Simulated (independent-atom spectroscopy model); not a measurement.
Simulated ion backscattering from a thin film (Rutherford cross sections with L'Ecuyer screening, mean atomic weights, no energy loss or resonances); ideal resolution, and atoms about as light as the ion give no peak. Conditions: 2 MeV ⁴He ions, scattering angle 165°.

Q: Every element of the compound shows at least one peak. Which elements are present, and in what ratio?

| energy (keV) | relative intensity |
| --- | --- |
| 732 | 15.2 |
| 1349 | 15.0 |
| 1468 | 100.0 |

In this model the signal per atom, relative to the largest, is 0.108 for the peak at 732, 0.751 for the peak at 1349, 1.00 for the peak at 1468.

A: CaV₅O₇. Assignments: 732 O, 1349 Ca, 1468 V. Intensity over signal per atom gives O 15.2/0.108 ≈ 140, Ca 15.0/0.751 ≈ 20, V 100.0/1.00 ≈ 100, in the ratio 7 : 1 : 5.
